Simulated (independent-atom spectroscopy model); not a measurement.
Calculated for a thin film: kinematic factor at the mean atomic weight, Rutherford cross section in the laboratory frame with L'Ecuyer screening, area = atoms × cross section. Energy loss, isotope splitting and nuclear resonances are left out, resolution is ideal, and atoms about as light as the ion give no peak. Conditions: 2 MeV ⁴He ions, scattering angle 165°.

Q: Every element of the compound shows at least one peak. Which elements are present, and in what ratio?

```tsv
energy (keV)	relative intensity
1468	21.9
1595	100.0
```

In this model the signal per atom, relative to the largest, is 0.548 for the peak at 1468, 1.00 for the peak at 1595.

A: V₂Ga₅. Assignments: 1468 V, 1595 Ga. Intensity over signal per atom gives V 21.9/0.548 ≈ 40, Ga 100.0/1.00 ≈ 100, in the ratio 2 : 5.
